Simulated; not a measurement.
LiGaO$_{2}$ in space group R-3m (No. 166; Ga on 3a, Li on 3b, O on 6c), plane-wave PAW r²SCAN. The conduction-band minimum lies at Γ, with 1 equivalent valley. Second derivatives d²E/dk² of the lowest band at one valley (eV·Å²), along Cartesian directions:

```csv
direction,d²E/dk²
[100],20.54
[010],20.54
[001],13.69
[110],20.54
[101],17.12
[011],17.12
```

Q: Find the principal effective masses, the density-of-states mass and the conductivity mass.

A: Off-diagonal terms follow from H_xy = H[110] − (H_xx + H_yy)/2, and m*/mₑ = 7.620 eV·Å² over each eigenvalue: 0.37, 0.37, 0.56. One valley's DOS mass (m₁m₂m₃)^(1/3) = 0.42, conductivity mass 3/(Σ 1/mᵢ) = 0.42 mₑ.

Q: What effective density of states Nc follows at 300 K for parabolic valleys?

A: Nc = 2.509e19 × 1 × (0.42)^(3/2) ≈ 6.8e18 cm⁻³.

The cell is a constructed one: a structure type filled with these elements; the Crystallography Open Database copy checked does not list it. COD files the formula under space group No. 33, so this cell is another polymorph or a model. Its standing as an ambient phase is unchecked. Symmetry was held in the r²SCAN relaxation; its stability against distortions is not shown here. Scalar-relativistic: spin–orbit coupling is off unless named, which matters more the heavier the elements.

Potentials: the later of the program's two PAW sets.

Edges and masses are those of Kohn–Sham bands, whose gap is no quasiparticle gap.
